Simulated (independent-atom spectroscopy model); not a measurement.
X-ray fluorescence of TlCdBr₃

Material: TlCdBr₃, density 6.037 g/cm³ (from a DFT-relaxed cell). Calculated with the Sherman equation for a thick sample under monochromatic light: primary fluorescence only, ideal detector. Only a fixed set of main lines is modelled (Kα, Kβ; from Sc Lℓ, Lη, Lα, Lβ1-4,6,15, Lγ1-3; from Gd Mα and Mβ, which are rough), and Siegbahn partners within 80 eV are merged at their weighted mean. Lines under 1 keV or 0.3 % are left out.

Conditions: 15 keV photons, incidence 30°, take-off 60° from the surface.

```csv
energy (keV),assignment,relative intensity,depth (μm)
1.481,"Br Lα1,2",0.37,0.68
2.270,"Tl Mα1,2",0.62,0.79
2.362,Tl Mβ,0.41,0.86
8.953,Tl Lℓ,1.3,4.5
10.172,Tl Lα2,2.8,5.1
10.268,Tl Lα1,24.6,5.1
10.994,Tl Lη,0.51,5.4
11.812,Tl Lβ6,0.39,5.7
11.908,"Br Kα1,2",100.0,5.7
12.213,Tl Lβ1,19.9,5.8
12.269,"Tl Lβ2,15",5.9,5.8
13.290,"Br Kβ1,3",14.3,5.3
13.469,Br Kβ2,1.1,5.4
14.291,Tl Lγ1,3.3,4.7
```

The depth is the 1/e sampling depth of each line in this geometry.

No peak is listed for Cd: its lines are not excited, lie outside the range or fall under the cut.
